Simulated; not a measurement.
GaAs (wurtzite, space group No. 186) at seven volumes, the unnamed program at the PBE level (PAW), shape and atoms relaxed at each. One row is withheld.

```tsv
V (Å³/atom)	P (GPa)
21.558	7.16
22.269	4.36
22.980	2.00
23.690	0.00
24.401	-1.59
25.112	?
25.822	-4.20
```

Question: Fit the shown pressures and predict the withheld one.

Answer: P = (3/2)B₀(x^(7/2) − x^(5/2))[1 + (3/4)(B′ − 4)(x − 1)] with x = (V₀/V)^(2/3). Least squares on the six rows gives V₀ = 23.702 Å³/atom, B₀ = 60.1 GPa, B′ = 4.81. At V = 25.112, x = 0.9622 and P = -3.02 GPa. The run itself gave -3.01 GPa.

Space group P6_3mc (wurtzite). The first step of the workflow began from a Materials Project structure, measured or hypothetical; the Crystallography Open Database copy checked does not list it. It is not the phase usual at ambient conditions (space group No. 216). The PBE relaxation kept the symmetry of its start; whether a distortion lowers the energy is not shown.

Potentials: the later of the program's two PAW sets.
